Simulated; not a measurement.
Nb:
```
Nb
1.0
   -1.63504     1.63504     1.63504
    1.63504    -1.63504     1.63504
    1.63504     1.63504    -1.63504
Nb
1
Direct
  0.00000   0.00000   0.00000
```

Relaxed with PBEsol. Special points in fractions of this cell's reciprocal vectors: Γ (0.000, 0.000, 0.000); H (0.500, -0.500, 0.500); N (0.000, 0.000, 0.500); P (0.250, 0.250, 0.250).

### Question
List the band energies nearest the Fermi level at these points for PBEsol in a plane-wave PAW code.

### Answer
In eV from the Fermi level; about four levels below and three above (degenerate sets whole), none deeper than 8.9 eV; … stands for higher levels left out; points with the same levels are listed once.

```csv
k,below,above
Γ,-5.98,0.36 0.36 0.36
H,-3.91 -3.91,…
N,-3.85 -1.75,2.44 3.42 …
P,-1.10 -1.10 -1.10,…
```

Space group Im-3m (bcc (W type)). The PBEsol relaxation kept the symmetry of its start. No spin polarisation was allowed. Scalar-relativistic: spin–orbit coupling is off unless named, which matters more the heavier the elements.

Potentials: the earlier of the program's two PAW sets. The files were generated under PBE; for other functionals the program regenerates the frozen cores, and for LDA and PBEsol the local potential too.
